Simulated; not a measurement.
MgSe:
```
MgSe
1.0
    4.22023     0.00000     0.00000
   -2.11012     3.65483     0.00000
    0.00000     0.00000     6.78239
Mg Se
2 2
Cartesian
  2.11012   1.21828   3.37479
  0.00000   2.43655   6.76598
  2.11012   1.21828   5.95099
  0.00000   2.43655   2.55980
```

Tensor components refer to the Cartesian frame of this cell.

Task: Give the proper piezoelectric stress tensor with relaxed ions from DFT-PBEsol with PAW potentials.

Result: In C/m², rows x, y, z, Voigt columns; mesh uncertainty up to 0.00.
```
 0.00   0.00   0.00   0.00  -0.15   0.00
 0.00   0.00   0.00  -0.15   0.00   0.00
-0.20  -0.20   0.49   0.00   0.00   0.00
```

The elastic tensor of the same run (GPa):

```tsv
	1	2	3	4	5	6
1	68.7	40.6	35.3	0.0	0.0	0.0
2	40.6	68.7	35.3	0.0	0.0	0.0
3	35.3	35.3	67.6	0.0	0.0	0.0
4	0.0	0.0	0.0	13.7	0.0	0.0
5	0.0	0.0	0.0	0.0	13.7	0.0
6	0.0	0.0	0.0	0.0	0.0	14.0
```

Task: Convert to strain constants d = e·S.

Result: In pC/N:
```
  0.0    0.0    0.0    0.0  -11.0    0.0
  0.0    0.0    0.0  -11.0    0.0    0.0
 -6.3   -6.3   13.8    0.0    0.0    0.0
```

Space group P6_3mc (wurtzite). The first step of the workflow began from a Materials Project structure, measured or hypothetical; the Crystallography Open Database copy checked does not list it. COD files the formula under space group No. 225. Its standing as an ambient phase is unchecked. The cell was relaxed with PBEsol under the symmetry of its start; whether a distortion lowers the energy is not shown. Signs of piezoelectric constants follow the polarity of the cell as given.

Potentials: the earlier of the program's two PAW sets. The files were generated under PBE; for other functionals the program regenerates the frozen cores, and for LDA and PBEsol the local potential too.
